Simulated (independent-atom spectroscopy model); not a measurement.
X-ray reflectivity of Be / V / SrTiO₃

Simulated: specular X-ray reflectivity by Parratt recursion with Névot-Croce roughness and Henke factors; no beam divergence or background; θ is the grazing angle of incidence, not 2θ. Photon energy 8047.8 eV; layers from the top.

| layer | density (g/cm³) | thickness (nm) | roughness of its top (nm) |
| --- | --- | --- | --- |
| Be | 1.67 | 8.84 | 0.73 |
| V | 5.43 | 17.8 | 0.53 |
| SrTiO₃ | 5.12 | substrate | 0.17 |

```csv
θ (°),log₁₀ R
0.09,-0.01
0.13,-0.01
0.17,-0.02
0.21,-0.03
0.25,-0.08
0.29,-0.19
0.33,-0.69
0.37,-1.19
0.41,-1.56
0.45,-1.71
0.49,-1.76
0.53,-1.90
0.57,-2.15
0.61,-2.41
0.65,-2.60
0.69,-2.79
0.73,-3.06
0.77,-3.36
0.81,-3.54
0.85,-3.54
0.89,-3.41
0.93,-3.30
0.97,-3.31
1.01,-3.43
1.05,-3.61
1.09,-3.74
1.13,-3.82
1.17,-3.96
1.21,-4.19
1.25,-4.47
1.29,-4.68
1.33,-4.68
1.37,-4.50
1.41,-4.37
1.45,-4.36
1.49,-4.49
1.53,-4.69
1.57,-4.78
1.61,-4.78
1.65,-4.84
1.69,-5.01
1.73,-5.28
1.77,-5.58
1.81,-5.65
1.85,-5.46
1.89,-5.29
1.93,-5.27
1.97,-5.41
2.01,-5.69
2.05,-5.84
2.09,-5.73
2.13,-5.67
2.17,-5.76
2.21,-6.01
2.25,-6.42
2.29,-6.71
2.33,-6.41
2.37,-6.15
2.41,-6.10
2.45,-6.25
```

The reflectivity stays below one half from 0.33° on. Away from its ends the grid shows 5 minima deeper than 0.02 in log₁₀ R, and log₁₀ R is -6.2 at 2.45°.
